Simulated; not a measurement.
**ThP: a sweep of one setting**

```xyz
2
Lattice="0.0000 2.9337 2.9337 2.9337 0.0000 2.9337 2.9337 2.9337 0.0000" Properties=species:S:1:pos:R:3 pbc="T T T"
Th    2.9337    2.9337    2.9337
P     0.0000    0.0000    0.0000
```

Atoms are numbered in the order listed.

The cell is the one relaxed in the Materials Project (mp-931), not relaxed further here; entries there can be hypothetical.

No spin–orbit coupling, which matters for the heavy atoms here.

Computed with DFT, PBEsol, PAW with the program's default frozen-core files, scalar-relativistic.

Settings: a Γ-centred 11×11×11 k mesh, Fermi–Dirac smearing of 0.08 eV, cutoff 420 eV, no spin polarisation; the PAW files were made with PBE, and the program remakes their frozen cores for this functional. One setting is then changed at a time.

| k mesh | free energy less the base's (meV/atom) | P (GPa) |
| --- | --- | --- |
| 11×11×11 (base) | 0.0 | -3.79 |
| 3×3×3 | ? | ? |
| 6×6×6 | -4.7 | -3.77 |
| 8×8×8 | 0.6 | -3.76 |
| 15×15×15 | -0.6 | -3.80 |

**Question.** Fill in "free energy less the base's (meV/atom)" for the row "3×3×3".

**Answer.** 71.8.

**Question.** What belongs in the row "3×3×3", column "P (GPa)"?

**Answer.** -2.89.

Cost: 5 timed runs behind this (inputs of 2 atoms) took 3.1 to 11 s of wall time each (median 4.2 s), on one thread (processor not recorded). The program was a development build.
